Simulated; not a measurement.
BN:
```
BN
1.0
    2.49881     0.00000     0.00000
   -1.24941     2.16403     0.00000
    0.00000     0.00000     6.60091
B N
2 2
Direct
  0.33333   0.66667   0.25000
  0.66667   0.33333   0.75000
  0.33333   0.66667   0.75000
  0.66667   0.33333   0.25000
```

Relaxed with r²SCAN+D4.

Give charges and volumes of the independent atoms from Bader basins, r²SCAN+D4 (plane waves, PAW).



```csv
atom,Bader charge (e),Bader volume (Å³)
B1,+2.31,1.8
N3,-2.31,16.0
```

Space group P6_3/mmc. Symmetry was held in the r²SCAN+D4 relaxation; phonons on a q-mesh show no instability.

Potentials: the later of the program's two PAW sets.
